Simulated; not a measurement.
Input file for the program:

Input:
```yaml
crystal:
  lattice:
    - [2.8814621976, 0.0, 0.0]
    - [0.0, 2.8814621976, 0.0]
    - [0.0, 0.0, 2.8814621976]
  atoms:
    - { symbol: Ga, position: [0.5, 0.5, 0.5] }
    - { symbol: Co, position: [0.0, 0.0, 0.0] }
kpoints:
  mp_grid: { grid: [14, 14, 14] }
  band_path:
    path:
      - [[0.0, 0.0, 0.0], [0.0, 0.5, 0.0], [0.5, 0.5, 0.0], [0.0, 0.0, 0.0], [0.5, 0.5, 0.5], [0.0, 0.5, 0.0]]  # Γ-X-M-Γ-R-X
      - [[0.5, 0.5, 0.5], [0.5, 0.5, 0.0]]  # R-M
    npoints: 18
basis: { xc_grid: 2 }
hamiltonian:
  xc: pbe
  pseudopotentials: { kind: paw }
scf:
  n_extra_bands: 8
  convergence: { dr2_threshold: 0.0000000001 }
  occupations: { method: gaussian, width: 0.1 }
checkpoint: { write: metal.run }
output:
  forces: true
  stress: true
  eigenvalues: true
  cutoff_correction: 700 eV
  dos:
    e_range: [-15.0, 12.0]
    de: 0.05
    nscf_kmesh: { grid: [21, 21, 21] }
    projected: { site_lists: { cell: [Co, Ga] } }
```

Output (shortened):

```
Pseudopotential: Ga, paw, valence charge 13
Pseudopotential: Co, paw, valence charge 17
Functional definition: PBE
Crystal: 2 atoms, lattice volume = 23.924 Å³
Basis set: ecut = 420 eV, 461 PW (Γ), exchange–correlation on 40×40×40 points (8 copies of the dense FFT grid, shifted against one another)
Bands: 23, of which v1, the nominal top of the filled ones, is band 15 counted from 1 (14 counted from 0)
Symmetry: 48 space group operations
Space group: Pm-3m (ITA 221), of the structure as read, at distance tolerance 2.9e-5 Å
k-points: 120 of 2744
SCF iter   1: F=—  HF=-8909.684396 eV  |F-HF|=—  |Δ(HF+E_count)|=         —  Δρ=2.52e-3  dr2=7.67e-4  ethr=1.77e-3  ⟨swp⟩=5.4  Hψ=12087  notcnv=0  defer=94
preconditioner: auto → none
SCF iter   2: F=—  HF=-8909.684489 eV  |F-HF|=—  |Δ(HF+E_count)|=   9.28e-5  Δρ=1.38e-3  dr2=2.39e-4  ethr=2.56e-6  ⟨swp⟩=2.0  Hψ=5444  notcnv=0  defer=100
SCF iter   3: F=—  HF=-8909.684509 eV  |F-HF|=—  |Δ(HF+E_count)|=   2.01e-5  Δρ=1.72e-4  dr2=3.69e-6  ethr=7.97e-7  ⟨swp⟩=1.3  Hψ=2634  notcnv=0  defer=100
SCF iter   4: F=—  HF=-8909.684451 eV  |F-HF|=—  |Δ(HF+E_count)|=   5.83e-5  Δρ=7.18e-5  dr2=3.90e-7  ethr=1.23e-8  ⟨swp⟩=2.0  Hψ=3584  notcnv=0  defer=100
SCF iter   5: F=—  HF=-8909.684457 eV  |F-HF|=—  |Δ(HF+E_count)|=   6.15e-6  Δρ=2.17e-5  dr2=3.04e-8  ethr=1.30e-9  ⟨swp⟩=2.3  Hψ=3900  notcnv=0  defer=100
SCF iter   6: F=—  HF=-8909.684457 eV  |F-HF|=—  |Δ(HF+E_count)|=   2.72e-8  Δρ=3.96e-6  dr2=1.15e-9  ethr=1.01e-10  ⟨swp⟩=2.7  Hψ=3404  notcnv=0  defer=100
SCF iter   7: F=-8909.684457 eV  HF=-8909.684457 eV  |F-HF|=3.64e-12  |Δ(HF+E_count)|=   1.56e-9  Δρ=8.21e-7  dr2=4.15e-11  ethr=1.00e-12  ⟨swp⟩=8.5  Hψ=13577  notcnv=0
SCF 1 converged in 7 iterations: F = -8909.684457 eV  dr2 = 4.15e-11
NSCF: frozen V_eff on 110 k-points
NSCF: frozen V_eff on 286 k-points
SCF converged after 7 iterations
Free energy (F): -8909.684457 eV
Harris-Foulkes:  -8909.684457 eV  (|F-HF|=3.64e-12)
Internal energy: -8909.677480 eV  (E = F + TS)
E sigma→0 (E₀):  -8909.680968 eV
Entropy (-TS):   -0.006978 eV (-3.489 meV/atom)
Estimated correction to a cutoff of 700 eV: -0.006000 eV
Fermi energy:    16.867590 eV
--- Per-component energies (eV) ---
  E_band       = -218.250907
  E_kinetic    = 573.286119
  E_local      = -4491.273066  (includes V_loc(G=0)·N_el)
  E_nonlocal   = 884.683618
  E_hartree    = 1993.650786
  E_xc         = -228.883362
  E_vxc        = -264.414519  (∫ρ·V_xc dr)
  E_paw        = -3508.496663  (= ΣΔE_a)
  E_vpaw       = -907.834312  (= ΣTr[D̂ρ^β])
  E_aug_tail   = -0.000023  (compensation charges beyond the density's cutoff)
  E_ewald      = -4132.644888
  E_smearing   = -0.006978  (= −TS)
  E_closure    = 0.000000  (closes the sum)
  Σ components = -8909.684457   (vs F -8909.684457, Δ=0.00e0)
  [band-id]    e_kinetic+e_local+e_nonlocal+2·e_hartree+e_vxc+e_vpaw+e_augmentation_tail = -218.250611   (vs E_band -218.250907, Δ=2.97e-4)
--- Forces (eV/Å), atoms counted from 1 ---
  atom   1  Ga     0.00000000     0.00000000     0.00000000
  atom   2  Co     0.00000000     0.00000000     0.00000000
  max |Σ_I F_I| component: 0.0 eV/Å
--- Stress (GPa, compression-positive) ---
        0.015931       0.000000       0.000000
        0.000000       0.015931       0.000000
        0.000000       0.000000       0.015931
  P = ⅓ Tr σ = 0.0159 GPa (0.159 kbar)
--- Band table (eV; the first three rows and the last of 120) ---
  k-point 0: bands = ["-77.8203", "-41.1289", "-41.1289", "-41.1289", "1.6856", "1.6856", "2.0303", "2.0303", "2.0303", "4.7591", "14.2998", "14.2998", "16.1159", "16.1159", "16.1159", "21.9987", "21.9987", "21.9987", "27.7963", "27.7963", "29.2501", "39.5635", "39.5635"]
  k-point 1: bands = ["-77.8202", "-41.1308", "-41.1288", "-41.1288", "1.6883", "1.6991", "2.0254", "2.0254", "2.0314", "4.8554", "14.2824", "14.3106", "16.0502", "16.0502", "16.1162", "21.2550", "22.1699", "22.1699", "27.8131", "28.2659", "29.7695", "38.6732", "39.0169"]
  k-point 2: bands = ["-77.8199", "-41.1361", "-41.1284", "-41.1284", "1.6958", "1.7362", "2.0117", "2.0117", "2.0346", "5.1445", "14.1900", "14.3412", "15.8786", "15.8786", "16.1171", "19.7864", "22.6580", "22.6580", "27.8637", "28.6543", "31.6238", "37.1428", "37.3418"]
  k-point 119: bands = ["-77.8125", "-41.1592", "-41.1592", "-41.1592", "1.7710", "1.7710", "1.7710", "2.1934", "2.1934", "12.7548", "12.7548", "12.7548", "16.6472", "16.6472", "17.4624", "20.6398", "20.6398", "20.6398", "21.6130", "21.6130", "21.6130", "25.3842", "51.8348"]
```

Cost: about 7 core-seconds (a rough figure) on shared cores.

The cell was relaxed with PBE under the symmetry of its start. No spin polarisation was allowed. Spin–orbit coupling is left out wherever it is not named.

Potentials: the later of the program's two PAW sets.

The program is a plane-wave DFT code.
